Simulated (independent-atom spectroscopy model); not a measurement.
Calculated thin-foil intensities (RBEB ionisation, xraylib yields and rates) for an ideal detector. Only a fixed set of main lines is modelled (Kα, Kβ; from Sc Lℓ, Lη, Lα, Lβ1-4,6,15, Lγ1-3; from Gd Mα and Mβ, which are rough), and Siegbahn partners within 80 eV are merged at their weighted mean. Lines under 0.5 % are left out. Conditions: 60 keV beam, spectrum up to 20 keV.

Task: Which composition gives this spectrum?

```tsv
energy (keV)	relative intensity
0.525	100.0
0.811	2.3
0.831	0.55
0.929	37.6
0.949	9.7
1.022	1.9
3.954	1.1
4.121	1.1
4.465	28.9
4.649	28.9
4.827	12.7
4.897	5.0
4.993	1.1
5.042	12.6
5.062	1.9
5.143	2.9
5.157	4.6
5.384	4.7
5.531	2.1
5.633	28.3
5.792	2.1
5.804	1.1
6.069	1.1
6.196	1.8
6.206	12.3
6.317	2.7
6.587	4.7
7.183	2.1
7.482	1.1
8.041	26.6
8.905	3.6
```

In this model the signal per atom, relative to the largest, is 0.531 for the peak at 0.525, 1.00 for the peak at 0.929, 0.768 for the peak at 4.465, 0.768 for the peak at 4.649, 0.751 for the peak at 5.633.

A. Ba₂La₃Sm₃CuO₇
B. Ba₂La₂SmCuO₆
C. BaLaSmCuO₅
D. Ba₂La₂SmCu₃O₁₀

Result: C. Assignments: 0.525 O Kα1,2, 0.811 Cu Lℓ, 0.831 Cu Lη, 0.929 Cu Lα1,2, 0.949 Cu Lβ1, 1.022 Cu Lβ3,4, 3.954 Ba Lℓ, 4.121 La Lℓ, 4.465 Ba Lα1,2, 4.649 La Lα1,2, 4.827 Ba Lβ1, 4.897 Ba Lβ3,4, 4.993 Sm Lℓ, 5.042 La Lβ1, 5.062 La Lβ4, 5.143 La Lβ3, 5.157 Ba Lβ2,15, 5.384 La Lβ2,15, 5.531 Ba Lγ1, 5.633 Sm Lα1,2, 5.792 La Lγ1, 5.804 Ba Lγ2,3, 6.069 La Lγ2,3, 6.196 Sm Lβ4, 6.206 Sm Lβ1, 6.317 Sm Lβ3, 6.587 Sm Lβ2,15, 7.183 Sm Lγ1, 7.482 Sm Lγ2,3, 8.041 Cu Kα1,2, 8.905 Cu Kβ1,3. Intensity over signal per atom gives O 100.0/0.531 ≈ 190, Cu 37.6/1.00 ≈ 38, Ba 28.9/0.768 ≈ 38, La 28.9/0.768 ≈ 38, Sm 28.3/0.751 ≈ 38, in the ratio 5 : 1 : 1 : 1 : 1.
